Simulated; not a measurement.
A plane-wave DFT run (scalar-relativistic PAW potentials unless the input names others): input and command.

```yaml
crystal:
  lattice:
    - [4.4103509835, 0.0, 0.0]
    - [0.0, 2.2366065058, 11.1132878184]
    - [0.0, -2.2366065058, 11.1132878184]
  atoms:
    - { symbol: "Y", position: [0.5, 0.4822427769, 0.4822427769] }
    - { symbol: "Y", position: [0.0, 0.2093968673, 0.2093968673] }
    - { symbol: Sn, position: [0.5, 0.0975247334, 0.0975247334] }
    - { symbol: Sn, position: [0.5, 0.7349755607, 0.7349755607] }
    - { symbol: Sn, position: [0.5, 0.8691159765, 0.8691159765] }
    - { symbol: Sn, position: [0.0, 0.9753791886, 0.9753791886] }
    - { symbol: Sn, position: [0.0, 0.358674388, 0.358674388] }
    - { symbol: Sn, position: [0.0, 0.5986895085, 0.5986895085] }
  symmetry: { detect: false }
basis:
  ecutwfc: 420
  xc_grid: 2
kpoints:
  mp_grid: { grid: [10, 10, 10] }
hamiltonian:
  xc: pbe
scf:
  occupations: { method: gaussian, width: 0.1 }
output:
  forces: true
  eigenvalues: true
  stress: true
```

```bash
dft run input.yaml --threads 4 --pin off --max-ram 10240MiB --backend cpu --events-out ev --progress --plain --runs-dir out
```

Abridged log:
```
Basis set: ecut = 420 eV, 4313 PW (Γ), FFT grids on a1, a2−a3, a3, exchange–correlation on 60×60×160 points (8 copies of the dense FFT grid, shifted against one another)
Bands: 64, of which v1, the nominal top of the filled ones, is band 53 counted from 1 (52 counted from 0)
Symmetry: 1 space group operations
k-points: 504 of 1000 (time reversal used)
SCF iter   1: F=—  HF=-43845.661587 eV  |F-HF|=—  |Δ(HF+E_count)|=         —  Δρ=2.20e-3  dr2=5.83e-2  ethr=1.77e-3  ⟨swp⟩=6.7  Hψ=123987  notcnv=0  defer=109
SCF iter   2: F=—  HF=-43845.659141 eV  |F-HF|=—  |Δ(HF+E_count)|=   2.45e-3  Δρ=1.40e-3  dr2=2.30e-2  ethr=5.50e-5  ⟨swp⟩=2.0  Hψ=38848  notcnv=0  defer=155
SCF iter   3: F=—  HF=-43845.656340 eV  |F-HF|=—  |Δ(HF+E_count)|=   2.80e-3  Δρ=3.06e-4  dr2=6.31e-4  ethr=2.17e-5  ⟨swp⟩=2.0  Hψ=34609  notcnv=0  defer=155
SCF iter   4: F=—  HF=-43845.656306 eV  |F-HF|=—  |Δ(HF+E_count)|=   3.46e-5  Δρ=1.40e-4  dr2=9.84e-5  ethr=5.96e-7  ⟨swp⟩=2.0  Hψ=37617  notcnv=0  defer=155
SCF iter   5: F=—  HF=-43845.656205 eV  |F-HF|=—  |Δ(HF+E_count)|=   1.01e-4  Δρ=4.02e-5  dr2=1.00e-5  ethr=9.28e-8  ⟨swp⟩=2.0  Hψ=40235  notcnv=0  defer=155
SCF iter   6: F=—  HF=-43845.656205 eV  |F-HF|=—  |Δ(HF+E_count)|=   7.64e-8  Δρ=1.34e-5  dr2=1.54e-6  ethr=9.47e-9  ⟨swp⟩=3.0  Hψ=55764  notcnv=0  defer=155
SCF iter   7: F=—  HF=-43845.656205 eV  |F-HF|=—  |Δ(HF+E_count)|=   9.77e-8  Δρ=4.92e-6  dr2=1.35e-7  ethr=1.45e-9  ⟨swp⟩=2.6  Hψ=46683  notcnv=0  defer=155
SCF iter   8: F=-43845.656205 eV  HF=-43845.656205 eV  |F-HF|=1.43e-8  |Δ(HF+E_count)|=  5.46e-10  Δρ=1.91e-6  dr2=2.21e-8  ethr=9.43e-11  ⟨swp⟩=10.9  Hψ=126334  notcnv=0
SCF 1 converged in 8 iterations: F = -43845.656205 eV  dr2 = 2.21e-8
SCF converged after 8 iterations
Free energy (F): -43845.656205 eV
Harris-Foulkes:  -43845.656205 eV  (|F-HF|=1.43e-8)
Internal energy: -43845.636267 eV  (E = F + TS)
E sigma→0 (E₀):  -43845.646236 eV
Entropy (-TS):   -0.019938 eV (-2.492 meV/atom)
Fermi energy:    10.815483 eV
--- Forces (eV/Å), atoms counted from 1 ---
  atom   1  Y     -0.00000002     0.00000001     0.01203625
  atom   2  Y      0.00000002    -0.00000001    -0.01340799
  atom   3  Sn     0.00000000     0.00000001     0.00810777
  atom   4  Sn     0.00000000     0.00000001    -0.02505770
  atom   5  Sn     0.00000000     0.00000000     0.00184365
  atom   6  Sn     0.00000000     0.00000001     0.00771421
  atom   7  Sn     0.00000001    -0.00000001     0.02794180
  atom   8  Sn    -0.00000001     0.00000000    -0.01918425
--- Stress (GPa, compression-positive) ---
        0.164570       0.000000       0.000000
        0.000000       0.088333       0.000000
        0.000000       0.000000      -0.195487
  P = ⅓ Tr σ = 0.0191 GPa (0.191 kbar)
```

Apart from outputs, empty bands and the relaxation, which only the reference makes, the input differs from a reference run on usual settings in basis.xc_grid: not typed → 2; kpoints.mp_grid.grid: [8, 8, 8] → [10, 10, 10]; crystal.symmetry: not typed → {"detect": false}. The reference, at the same geometry, ended its own course with pressure -0.01 GPa, largest force 0.004 eV/Å, no gap on the mesh. This run converged in 8 SCF iterations with an energy at zero smearing 0.18 meV/atom above the reference's, pressure 0.02 GPa, largest force 0.028 eV/Å, no gap on the mesh.

Time: 70 s on 4 threads of Intel(R) Xeon(R) 6975P-C (Granite Rapids), on a shared host, peak memory 4.1 GiB.